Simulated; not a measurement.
HBr in space group I4/mmm (No. 139; H on 2a, Br on 2b) under volume change, DFT-r²SCAN+D4 with PAW potentials, shape and atoms relaxed at each volume.

```
V (Å³/atom)  E − E(relaxed) (meV/atom)  P (GPa)  gap on the k-mesh (eV)
-----------  -------------------------  -------  ----------------------
20.558                             4.0     0.72                    1.31
21.235                             1.6     0.43                    1.41
21.913                             0.4     0.19                    1.50
22.591                             0.0     0.00                    1.58
23.268                             0.3    -0.14                    1.66
23.946                             1.1    -0.23                    1.71
24.624                             2.3    -0.32                    1.76
```

Q: What does a third-order Birch–Murnaghan fit give for V₀, B₀ and B′?

A: V₀ = 22.62 Å³/atom, B₀ = 5.3 GPa, B′ = 7.7.

Q: How does the gap respond to pressure near equilibrium?

A: dE_g/d ln V ≈ 2.5 eV, so dE_g/dP = −(dE_g/d ln V)/B₀ ≈ -470 meV/GPa (for the gap sampled on this mesh).

The workflow started from an entry of the Crystallography Open Database (COD); the relaxed space group is not among those it files for this formula. COD files the formula under space group No. 36, 69, 225. The cell was relaxed with r²SCAN+D4 under the symmetry of its start; its stability against distortions is not shown here. The structure is hypothetical: symmetry holds each H midway between two Br in straight chains along c, so it has no separate HBr molecules, and its gap and stiffness are not those of real, molecular solid HBr. The substance is a gas at ambient conditions. Spin–orbit coupling is left out wherever it is not named.

Potentials: the later of the program's two PAW sets.
